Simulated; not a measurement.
Values for one crystal, relaxed and computed with r²SCAN (plane waves, PAW); other levels are named.

| Item | Result |
|---|---|
| Volume per atom | 12.11 Å³ |
| Electronic character | metallic (no gap) |
| Density of states at the Fermi level | 0.47 states/eV per atom (mean over ±0.08 eV) |
| Formation energy from the elements (no fitted shifts) | 178 meV/atom |

Task: Which compound is it?
(A) Cr3BIr, R-3m (Cr on 9e, Ir on 3a, B on 3b)
(B) IrC, P-6m2 (Ir on 1a, C on 1d)
(C) Hf2B, R-3m (Hf on 6c, B on 3a)
(D) ScPtN2, R-3m (Sc on 3b, Pt on 3a, N on 6c)

Result: A, Cr3BIr, R-3m (Cr on 9e, Ir on 3a, B on 3b)

The start of the workflow was typed in or built on a structure type; neither database checked (COD, Materials Project) lists it. Its standing as an ambient phase is unchecked. The cell lies within 0.15 Å of space group Pm-3m, so the lower symmetry may be a remainder of the relaxation or due to the spin order. The cell was relaxed with r²SCAN under the symmetry of its start, as lowered by the spin order; its stability against distortions is not shown here. Spin order of the final state: antiferromagnetic, chosen from 4 collinear starts compared on coarse meshes (ties went to the first, and starts can fall back to one state), not a proven ground state. The volume moved by -17 % from the start of the relaxation. Its formation energy is positive at this level, so the cell may be metastable or incomplete. Other orbital occupations within this spin state were not tried. The references are the lowest solids computed at this level, not always the standard phases. Scalar-relativistic: spin–orbit coupling is off unless named, which matters more the heavier the elements.

Potentials: the earlier of the program's two PAW sets. The files were generated under PBE; for other functionals the program regenerates the frozen cores, and for LDA and PBEsol the local potential too.
